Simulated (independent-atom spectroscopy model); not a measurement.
Model calculation of the angle-resolved photoelectron peak ratio of a uniform film on a substrate, with effective attenuation lengths from TPP-2M inelastic mean free paths (nominal band gaps) corrected for elastic scattering by the single-scattering albedo, Dirac-Hartree-Slater cross sections, magic-angle geometry in the dipole approximation. Angles are from the surface normal. Film MgO (3.21 g/cm³) on GaAs (5.32 g/cm³), photon energy 1486.7 eV, peaks Mg 1s (film) and Ga 2p3/2 (substrate).

Attenuation lengths: 0.570 nm for the film peak in the film, 0.960 nm for the substrate peak in the film and 0.826 nm in the substrate.

**Question.** The model is R = R∞·[1 − exp(−d/(L_f cos θ))]/exp(−d/(L_s cos θ)), with L_f and L_s the lengths of the film and substrate peaks in the film, and R∞ = 0.8031 the ratio of the two bulk signals. How thick is the film?

```
emission angle (°)  film/substrate ratio
                 0                  1.63
                10                  1.66
                20                  1.77
                30                  1.99
                40                  2.38
                45                  2.70
                50                  3.16
                55                  3.85
```

**Answer.** d = 0.90 nm. At normal emission 1 − exp(−d/L_f) = 0.794 and exp(−d/L_s) = 0.392, which gives R ≈ 1.63.
